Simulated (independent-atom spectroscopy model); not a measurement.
Model calculation of the specular X-ray reflectivity by Parratt recursion with Névot-Croce roughness and Henke factors; no beam divergence or background; θ is the grazing angle of incidence, not 2θ. Photon energy 6930.3 eV (λ = 1.7890 Å).

Task: A film of Bi₂Se₃ lies on SiO₂ (density 2.2 g/cm³, roughness 0.86 nm). What thickness, density and surface roughness give this curve?

```
θ (°)  log₁₀ R
  0.1    -0.03
 0.15    -0.04
  0.2    -0.06
 0.25    -0.08
  0.3    -0.12
 0.35    -0.19
  0.4    -0.47
 0.45    -1.25
  0.5    -1.12
 0.55    -1.52
  0.6    -2.15
 0.65    -1.81
  0.7    -1.91
 0.75    -2.48
  0.8    -2.67
 0.85    -2.36
  0.9    -2.49
 0.95    -3.01
    1    -3.16
 1.05    -2.87
  1.1    -2.93
 1.15    -3.34
  1.2    -3.61
 1.25    -3.34
  1.3    -3.32
 1.35    -3.62
  1.4    -3.96
 1.45    -3.79
  1.5    -3.70
 1.55    -3.89
  1.6    -4.22
 1.65    -4.22
  1.7    -4.09
 1.75    -4.18
  1.8    -4.44
 1.85    -4.57
  1.9    -4.48
 1.95    -4.49
    2    -4.68
 2.05    -4.86
  2.1    -4.85
 2.15    -4.83
  2.2    -4.94
 2.25    -5.12
  2.3    -5.19
 2.35    -5.18
  2.4    -5.24
 2.45    -5.38
  2.5    -5.49
 2.55    -5.52
  2.6    -5.55
 2.65    -5.66
  2.7    -5.77
 2.75    -5.84
  2.8    -5.88
 2.85    -5.96
  2.9    -6.06
 2.95    -6.15
    3    -6.20
 3.05    -6.27
```

Result: The curve was made with thickness 22.9 nm, density 6.63 g/cm³ and roughness 0.5 nm. In a fit the fringe spacing fixes the thickness, the fringe contrast, and the critical angle where the film's is the higher one, the density, and the decay at high angle the roughness. Three successive clear minima on this grid, from 1.6° to 2.05°, give λ/(2Δsin θ) ≈ 23 nm without a refraction correction.
